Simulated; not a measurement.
**Run times of several calculations on SrCl2O4**

Cell: 14 atoms, space group Ccce, a = 7.042 Å, b = 7.042 Å, c = 5.979 Å, α = 90.00°, β = 90.00°, γ = 129.75°.

All runs are DFT with the program on 1 thread of Arm Neoverse V2 (aarch64; 8 cores open to the job, memory cap 3.0 GiB, no GPU), a shared host.

Q: Rank the runs by wall time, shortest first.
A. relaxation of the ions, PBE, 420 eV, 6×6×5 k-points, smearing 0.05 eV
B. single point at relaxed positions, PBE with spin–orbit coupling, 420 eV, 6×6×5 k-points, smearing 0.05 eV
C. single point at relaxed positions, r2SCAN, 500 eV, 6×6×5 k-points, smearing 0.05 eV
D. single point, PBE, 420 eV, 6×6×5 k-points, smearing 0.05 eV

A: D (38 s, 0.7 GiB), C (80 s, 1.2 GiB), A (2.8 min, 0.75 GiB), B (6.7 min, 1.8 GiB).
